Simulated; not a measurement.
Monolayer Cu (flat triangular-type, P6/mmm in the vacuum cell, 1 atoms) under equal strain ε along x and y, atoms relaxed, r²SCAN+D4 in a plane-wave PAW code. Strained cells keep size and symmetry, so buckling is not allowed; words on stability below refer to the unstrained layer.

| ε (%) | tension xx (N/m) |
|---|---|
| -4 | -6.27 |
| -2 | -2.74 |
| 0 | 0.00 |
| 2 | 2.09 |
| 4 | ? |

Problem. Fit the shown tensions and predict the withheld one.

Solution. A parabola gives σ = 0.02 + 121.1ε + (-900)ε² N/m, whose slope estimates C11 + C12. At ε = 0.04 that is 3.42 N/m. The run itself gave 3.66 N/m.

The layer was typed in or built on a layer type; whether it exists free-standing was not checked. It is flat by the symmetry kept. The r²SCAN+D4 relaxation kept the symmetry of its start; its stability against distortions is not shown here. The run is not spin-polarised. The pairwise dispersion correction was not fitted to metals.

Potentials: the later of the program's two PAW sets.
